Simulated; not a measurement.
The relaxed structure here is a generated cell of Pb: the first start was made by placing the elements on the sites of a structure type, and the end was not matched to a known phase here, so it may be hypothetical. Known forms of Pb include space group No. 225.

A relaxed structure of Pb. Space group P6/mmm (No. 191), AFLOW prototype A_hP1_191_a (A_f, as in Sn). The numbers are results of PBE (plane waves to 420 eV, PAW, scalar-relativistic), not measurements.

Space group P6/mmm (No. 191); a = 3.421 Å, b = 3.421 Å, c = 3.274 Å, α = 90.00°, β = 90.00°, γ = 120.00°

```tsv
atom	site	symmetry	x	y	z
Pb	1a	6/mmm	0.0000	0.0000	0.0000
```

```json
{
  "volume_per_atom": "33.18 Å³",
  "band_gap": "zero (metallic)",
  "Density of states at the Fermi level": "about 0.52 states/eV/atom (0.05 eV Fermi–Dirac broadening, 16×16×14 k-mesh)",
  "shortest_distances": "Pb–Pb 3.27 Å",
  "k-mesh": "16×16×14"
}
```

No spin polarisation in the result.

The run could not lose the symmetry of its start: the end is stationary, and may be a saddle point rather than a minimum.
